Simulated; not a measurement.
**Is this Sb₃Se stable against decomposition?**

Level of theory: DFT PBE, scalar-relativistic, plane waves, PAW. Settings: cutoff 420 eV, Γ-centred meshes spaced at most about 0.3 Å⁻¹, and about 0.25 Å⁻¹ or finer for metals (2π included), Gaussian smearing. No spin polarisation.

The zero of energy is the elements' standard structures at the same level; no fitted shifts are applied.

All energies are static (0 K, no zero-point motion). No dispersion correction is applied, so the spacing and binding between layers, chains or molecules are poorly described (Sb2Se3 Pnma). These runs have no spin–orbit coupling, which can matter for Sb. In Sb3Se P4/mmm an odd number of electrons in the primitive cell allows no gap without spin; a larger cell or a magnetic state could open one. The reference form of Se is held partly by dispersion forces, which this level lacks.

The competitors are the elements and 2 reference phases of this chemical system (from databases or known types: Sb2Se3, SbSe), relaxed at the same level; other known phases may be missing.

The candidate was reached from: Dy3Mg type (P4/mmm).

```cif
data_structure
_symmetry_space_group_name_H-M 'P4/mmm'
_symmetry_Int_Tables_number 123
_cell_length_a 3.7103
_cell_length_b 3.7103
_cell_length_c 7.4373
_cell_angle_alpha 90.000
_cell_angle_beta 90.000
_cell_angle_gamma 90.000
_cell_volume 102.38
loop_
_atom_site_label
_atom_site_type_symbol
_atom_site_symmetry_multiplicity
_atom_site_Wyckoff_symbol
_atom_site_fract_x
_atom_site_fract_y
_atom_site_fract_z
_atom_site_occupancy
Sb1 Sb 2 h 0.50000 0.50000 0.75630 1
Sb2 Sb 1 b 0.00000 0.00000 0.50000 1
Se1 Se 1 a 0.00000 0.00000 0.00000 1
```

The lowest competing mixture at this composition:

```csv
phase,space group,source,share of atoms,ΔE_f (eV/atom)
Sb,-,element,0.5833,-0.0015
Sb2Se3,Pnma (No. 62),Materials Project,0.4167,-0.263
```

The lowest database cell of Sb (-0.0015) lies slightly below the reference, hence the non-zero entry.

Question: What are the hull's energy here, the candidate's formation energy and its margin?

Answer: The hull lies at -0.110 eV/atom, the weighted sum of the last column. The candidate has 0.189 eV/atom, which is 0.30 eV/atom above it. The candidate matches no cell in the subsets of the Crystallography Open Database and the Materials Project at hand. The margin is far too high for a likely synthesis.
